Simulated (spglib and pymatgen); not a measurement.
HfTe2: a form to analyse

Space group P-3m1 (No. 164); a = 3.992 Å, b = 3.992 Å, c = 7.032 Å, α = 90.00°, β = 90.00°, γ = 120.00°

```json
[
 {"atom": "Hf", "site": "1a", "symmetry": "-3m.", "x": "0.0000", "y": "0.0000", "z": "0.0000"},
 {"atom": "Te", "site": "2d", "symmetry": "3m.", "x": "0.3333", "y": "0.6667", "z": "0.2473"}
]
```

### Question
Which lines does a powder of this crystal give with Cu Kα radiation (λ = 1.54184 Å)?

### Answer
Simulated powder pattern, Cu Kα, λ = 1.54184 Å (kinematic, ideal powder, no thermal factors, no anomalous dispersion; the 30 strongest lines at most, above 1 %, up to 2θ = 90°):

| 2θ (°) | d (Å) | I/Imax (%) | hkl |
|---|---|---|---|
| 12.59 | 7.032 | 48 | (0001) |
| 25.33 | 3.516 | 1.5 | (0002) |
| 25.77 | 3.458 | 2.4 | (1 0 -1 0) |
| 28.77 | 3.103 | 100 | (0 1 -1 1)+(1 0 -1 1) |
| 36.44 | 2.465 | 64 | (0 1 -1 2)+(1 0 -1 2) |
| 38.40 | 2.344 | 2.8 | (0003) |
| 45.44 | 1.996 | 34 | (1 1 -2 0) |
| 46.82 | 1.940 | 28 | (1 0 -1 3)+(0 1 -1 3) |
| 47.34 | 1.920 | 12 | (1 1 -2 1) |
| 52.02 | 1.758 | 7.6 | (0004) |
| 54.67 | 1.679 | 17 | (2 0 -2 1)+(0 2 -2 1) |
| 59.59 | 1.551 | 16 | (2 0 -2 2)+(0 2 -2 2) |
| 60.96 | 1.520 | 4.6 | (1 1 -2 3) |
| 67.30 | 1.391 | 9.3 | (0 2 -2 3)+(2 0 -2 3) |
| 71.51 | 1.319 | 18 | (1 1 -2 4) |
| 72.56 | 1.303 | 6.9 | (0 1 -1 5)+(1 0 -1 5) |
| 73.74 | 1.285 | 14 | (1 2 -3 1)+(2 1 -3 1) |
| 78.00 | 1.225 | 14 | (1 2 -3 2)+(2 1 -3 2) |
| 83.97 | 1.153 | 5.9 | (3 0 -3 0) |
| 84.21 | 1.150 | 2.7 | (1 1 -2 5) |
| 84.97 | 1.141 | 10 | (2 1 -3 3)+(1 2 -3 3) |
| 85.35 | 1.137 | 2.2 | (3 0 -3 1)+(0 3 -3 1) |
| 87.98 | 1.110 | 5.5 | (0 1 -1 6)+(1 0 -1 6) |
| 89.92 | 1.091 | 4.2 | (2 0 -2 5)+(0 2 -2 5) |

Structure: Materials Project mp-32887, relaxed with DFT. Analysis: spglib and pymatgen, 0.01 Å.
